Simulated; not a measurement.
Bi3F: balancing the decomposition

All numbers below come from DFT PBE, scalar-relativistic, plane waves, PAW. All cells share a 420 eV cutoff and Γ-centred k meshes spaced at most about 0.3 Å⁻¹ (about 0.25 or finer for metals, 2π included). No spin polarisation.

Energies over the elements count from the elements' standard structures at the same level (F₂ as a molecule), with no fitted energy shifts.

All energies are static (0 K, no zero-point motion). Spin–orbit coupling, which can matter for Bi, is left out.

A trial structure of Bi3F (reached from: random cell; relaxed: space group Im-3m (No. 229), a = 6.244 Å) has a formation energy of -0.233 eV/atom. At its composition the lowest mixture among the elements and 2 reference phases computed alike (others may be missing) consists of these:

| phase | source | ΔE_f (eV/atom) |
| --- | --- | --- |
| Bi (solid) | element | 0.000 |
| BiF3 (Pnma) | Materials Project | -2.420 |

**Question.** Write the balanced decomposition and find its energy per atom, per formula unit and per mole of formula units.

**Answer.** Balancing Bi and F gives 3 Bi3F → 8 Bi + BiF3. The left side holds 12 atoms, and the products take 8/12 (Bi) and 4/12 (BiF3) of them. The mixture therefore lies at 8/12 × (0.000) + 4/12 × (-2.420) = -0.807 eV/atom. The reaction energy is -0.807 − (-0.233) = -0.574 eV/atom. Times 4 atoms that is -2.296 eV per Bi3F, and times 96.485 it is -222 kJ per mole of Bi3F. Decomposition is downhill, so the trial structure is unstable against this mixture.
